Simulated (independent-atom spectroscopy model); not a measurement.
Calculated: specular X-ray reflectivity by Parratt recursion with Névot-Croce roughness and Henke factors; no beam divergence or background; θ is the grazing angle of incidence, not 2θ. Photon energy 6930.3 eV (λ = 1.7890 Å).

Question: A film of Fe lies on GaAs (density 5.32 g/cm³, roughness 0.38 nm). What thickness, density and surface roughness give this curve?

(θ (°), log₁₀ R): (0.100, 0.00), (0.150, -0.01), (0.200, -0.01), (0.250, -0.02), (0.300, -0.02), (0.350, -0.03), (0.400, -0.12), (0.450, -0.81), (0.500, -1.12), (0.550, -1.24), (0.600, -1.82), (0.650, -1.90), (0.700, -1.82), (0.750, -2.09), (0.800, -2.52), (0.850, -2.44), (0.900, -2.37), (0.950, -2.59), (1.000, -2.98), (1.050, -2.95), (1.100, -2.81), (1.150, -2.94), (1.200, -3.29), (1.250, -3.41), (1.300, -3.23), (1.350, -3.24), (1.400, -3.51), (1.450, -3.80), (1.500, -3.65), (1.550, -3.55), (1.600, -3.70), (1.650, -4.04), (1.700, -4.08), (1.750, -3.89), (1.800, -3.91), (1.850, -4.17), (1.900, -4.45), (1.950, -4.29), (2.000, -4.17), (2.050, -4.30), (2.100, -4.63), (2.150, -4.70), (2.200, -4.50), (2.250, -4.49), (2.300, -4.72), (2.350, -5.03), (2.400, -4.89), (2.450, -4.75), (2.500, -4.84), (2.550, -5.16), (2.600, -5.30), (2.650, -5.08), (2.700, -5.03), (2.750, -5.23), (2.800, -5.57), (2.850, -5.49), (2.900, -5.31), (2.950, -5.36), (3.000, -5.65), (3.050, -5.88)

Answer: The curve was made with thickness 22.1 nm, density 7.3 g/cm³ and roughness 0.4 nm. In a fit the fringe spacing fixes the thickness, the fringe contrast, and the critical angle where the film's is the higher one, the density, and the decay at high angle the roughness. Three successive clear minima on this grid, from 2.35° to 2.8°, give λ/(2Δsin θ) ≈ 23 nm without a refraction correction.
